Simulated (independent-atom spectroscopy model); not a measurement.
Simulated: angle-resolved photoelectron peak ratio of a uniform film on a substrate, with effective attenuation lengths from TPP-2M inelastic mean free paths (nominal band gaps) corrected for elastic scattering by the single-scattering albedo, Dirac-Hartree-Slater cross sections, magic-angle geometry in the dipole approximation. Angles are from the surface normal. Film TiSi₂ (3.93 g/cm³) on SrTiO₃ (5.12 g/cm³), photon energy 9251.7 eV, peaks Si 1s (film) and Sr 2s (substrate).

Attenuation lengths: 10.4 nm for the film peak in the film, 9.94 nm for the substrate peak in the film and 9.01 nm in the substrate.

Question: The model is R = R∞·[1 − exp(−d/(L_f cos θ))]/exp(−d/(L_s cos θ)), with L_f and L_s the lengths of the film and substrate peaks in the film, and R∞ = 1.439 the ratio of the two bulk signals. How thick is the film?

```csv
emission angle (°),film/substrate ratio
0,0.209
10,0.212
20,0.223
30,0.244
40,0.279
45,0.304
50,0.339
55,0.385
```

Answer: d = 1.4 nm. At normal emission 1 − exp(−d/L_f) = 0.126 and exp(−d/L_s) = 0.869, which gives R ≈ 0.209.
